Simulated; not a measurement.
ScIr$_{3}$:
```xyz
4
Lattice="-1.9523 1.9523 3.9029 1.9523 -1.9523 3.9029 1.9523 1.9523 -3.9029" Properties=species:S:1:pos:R:3 pbc="T T T"
Ir     0.0000     0.0000     3.9029
Ir     0.0000     1.9523     1.9514
Ir     1.9523     0.0000     1.9514
Sc     0.0000     0.0000     0.0000
```

Relaxed with PBEsol. Special points in fractions of this cell's reciprocal vectors: Γ (0.000, 0.000, 0.000); X (0.000, 0.000, 0.500); P (0.250, 0.250, 0.250); N (0.000, 0.500, 0.000); M (0.500, 0.500, -0.500); S (0.313, 0.687, -0.313); S0 (-0.313, 0.313, 0.313); R (-0.125, 0.125, 0.500); G (0.500, 0.500, -0.125).

### Question
List the band energies nearest the Fermi level at these points for the unnamed program at the PBEsol level (PAW).

### Answer
In eV from the Fermi level; about four levels below and three above (degenerate sets whole), none deeper than 8.9 eV; points with the same levels are listed once.

| k | below | above |
|---|---|---|
| Γ | -1.25 -1.25 -1.22 -0.84 | 0.19 1.92 2.79 |
| X | -1.69 -1.65 -1.06 -0.74 | 0.04 0.21 0.58 |
| P | -1.15 -1.15 -1.14 -0.61 | 0.49 2.73 2.73 |
| N | -2.02 -1.20 -1.15 -1.04 | 0.68 0.99 1.24 |
| M | -2.28 -1.18 -1.18 -0.98 | 0.17 0.17 0.34 |
| S | -1.48 -1.43 -0.98 -0.81 | 0.10 0.64 1.25 |
| R | -1.89 -1.42 -0.26 -0.01 | 0.08 0.17 0.79 |

Space group I4/mmm. The cell is a constructed one: a structure type filled with these elements; neither database checked (COD, Materials Project) lists it. Whether it is the stable phase at ambient conditions was not checked. Symmetry was held in the PBEsol relaxation; its stability against distortions is not shown here. No spin polarisation was allowed. Scalar-relativistic: spin–orbit coupling is off unless named, which matters more the heavier the elements.

Potentials: the earlier of the program's two PAW sets. The files were generated under PBE; for other functionals the program regenerates the frozen cores, and for LDA and PBEsol the local potential too.
